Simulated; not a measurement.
VN (rock salt)

```
CELL_PARAMETERS angstrom
      0.00000     2.05840     2.05840
      2.05840     0.00000     2.05840
      2.05840     2.05840     0.00000
ATOMIC_POSITIONS crystal
  N  0.00000 0.00000 0.00000
  V  0.50000 0.50000 0.50000
```

Scan: atom 2 (V, nearest neighbour N at 2.058 Å; its periodic images, 2.9 Å or more away, move with it) is displaced along Cartesian [110], direction (0.707, 0.707, 0.000) in Cartesian axes, by s. The other atoms stay.

These are PBE (plane waves to 420 eV, PAW, scalar-relativistic) values and carry that method's errors. k mesh 16×16×16 (Γ-centred), Fermi-Dirac smearing 0.05 eV. Stress and pressure are positive under compression. With partly filled bands, energies and forces of such displacements shift with the k mesh and the smearing. VN is run without spin polarisation. VN was relaxed with its symmetry unable to fall.

```csv
s (Å),P (GPa)
-0.410,27.4
-0.328,…
-0.246,10.0
-0.164,…
-0.082,1.1
0.000,0.0
0.082,1.1
0.164,…
0.246,10.0
0.328,…
0.410,27.4
```

Task: Some entries are withheld; supply them.

Result: 
- -0.328, P (GPa): 17.7
- -0.164, P (GPa): 4.4
- 0.164, P (GPa): 4.4
- 0.328, P (GPa): 17.7

(For displaced atoms, the force is minus the slope of the energy, and its curvature is a force constant, which sets phonon frequencies.)
